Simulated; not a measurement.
A: MgSe (wurtzite), a = b = 4.220 Å, c = 6.783 Å, α = β = 90.00°, γ = 120.00°
B: Cs$_{2}$Pd(IBr$_{2}$)$_{2}$ (space group I4/mmm), a = 8.357 Å, b = 8.357 Å, c = 8.824 Å, α = 90.00°, β = 90.00°, γ = 90.00°
C: CsICl₂ (space group R-3m), a = b = 6.2160 Å, c = 12.3299 Å, α = β = 90.00°, γ = 120.00°
D: ZrPbO3 (space group Amm2), a = 4.1153 Å, b = 5.8616 Å, c = 5.9951 Å, α = 90.00°, β = 90.00°, γ = 90.00°

Scan: energy against volume (even scaling of the relaxed cell, atoms relaxed at each volume, symmetry kept). One method and one kind of scan serve all of them; meshes and ranges differ. All were relaxed with their symmetry unable to fall. Cs2Pd(IBr2)2 is run without spin polarisation and with no Hubbard U. Spin-orbit coupling is left out. This is one of several known forms of ZrPbO3; the measured ambient cells at hand have space group No. 55. This structure of MgSe comes from the Materials Project and wasn't matched to a measured cell, so whether it has been observed is unchecked; the measured ambient cells at hand have space group No. 225. ZrPbO3 is run without spin polarisation.

Problem. Rank these by bulk modulus at fixed cell shape (fitted) (lowest first), as PBEsol (plane waves to 420 eV, PAW, scalar-relativistic) gives it.

Solution. C (11.8 GPa), B (16.4 GPa), A (47.5 GPa), D (134 GPa)

(Under strain, the slope of the energy per volume gives the stress and its curvature an elastic modulus.)
